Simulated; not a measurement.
V3Si in space group Fm-3m (No. 225; Si on 4a, V on 4b, V on 8c), the unnamed program at the PBEsol level (PAW), all energies at zero smearing, with the estimated change up to a 700 eV cutoff added, with one set of potentials and settings (totals compare only within such a set). Cell of 4 atoms (1 Si, 3 V): -9278.760 eV.

```json
[
 {"element": "Si", "reference phase": "Fd-3m, 2 atoms in the cell", "E (eV/atom)": "-621.4938"},
 {"element": "V", "reference phase": "Im-3m, 1 atoms in the cell", "E (eV/atom)": "-2885.2974"}
]
```

Formation energy per atom, worked out: (-9278.760 − 1×(-621.4938) − 3×(-2885.2974))/4 = -0.343 eV/atom (-33 kJ per mol of atoms), at 0 K, without zero-point energy or fitted corrections.

The cell is a constructed one: a structure type filled with these elements; neither database checked (COD, Materials Project) lists it. COD files the formula under space group No. 223, so this cell is another polymorph or a model. Whether it is the stable phase at ambient conditions was not checked. The cell was relaxed with PBEsol under the symmetry of its start; its stability against distortions is not shown here. Magnetic state: ferromagnetic, the only order run, not a proven ground state. The references are the lowest solids computed at this level, not always the standard phases.

Potentials: the earlier of the program's two PAW sets. The files were generated under PBE; for other functionals the program regenerates the frozen cores, and for LDA and PBEsol the local potential too.
